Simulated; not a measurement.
## Formation energy of fluorite-structured PaH2

The computed numbers are results of PBEsol, scalar-relativistic (collinear spin) in a plane-wave PAW code at 420 eV, Γ-centred 10×10×10 mesh, 0.05 eV Gaussian smearing. The datasets are the program's generated set soft_2.

The cell came from substitution into a structure type; whether the compound takes it is for experiment to say.

The structure is cubic, space group Fm-3m (No. 225). Conventional cell: a = 5.225 Å, b = 5.225 Å, c = 5.225 Å, α = 90.00°, β = 90.00°, γ = 90.00°. Around Pa (site symmetry m-3m) lie 8 H at 2.26 Å. H (site symmetry -43m) is surrounded by 4 Pa at 2.26 Å. (Neighbours are counted to 15 % beyond the shortest distance.)

The elements were computed in their standard states (gases as isolated molecules) with the same datasets, cutoff and functional (metals past bismuth relaxed, though not below 94.5 % of their measured volumes, the rest of the way estimated from pressure and bulk modulus). The compound's run is ferromagnetic, with site spin moments Pa 0.54 μB. Absolute energies hang on the potentials; compare differences alone.

Energy of the relaxed cell (3 atoms, smearing extrapolated to zero): -13498.799 eV. Elements, in eV/atom: Pa -13466.883, H -15.609.

What is the formation energy?

[-13498.799 − (1 × -13466.883 + 2 × -15.609)] / 3 = -0.23 eV/atom, or -22 kJ per mole of atoms.

The value is for 0 K, without zero-point energy and without any correction for the binding of gas molecules. A negative value shows stability against the elements alone, not against other compounds or structures.

For elements this heavy, spin–orbit coupling would shift levels and gaps; it isn't included here. The run wasn't fully tested for a lower electronic state. Site moments are of spin, integrated over atomic spheres. Only parallel moments were tried, so the real magnetic order may be another.

Timing: 5 of the runs behind this (inputs of 3 atoms) took 2.1 to 4.1 s of wall time each (median 2.3 s), on 4 threads of Arm Neoverse V1. Launch command: `dft run input.yaml --threads 4 --pin off --max-ram 4096MiB --backend cpu --events-out ev --progress --plain --runs-dir out`. The hosts were shared, so the times are rough. The program was a development build.
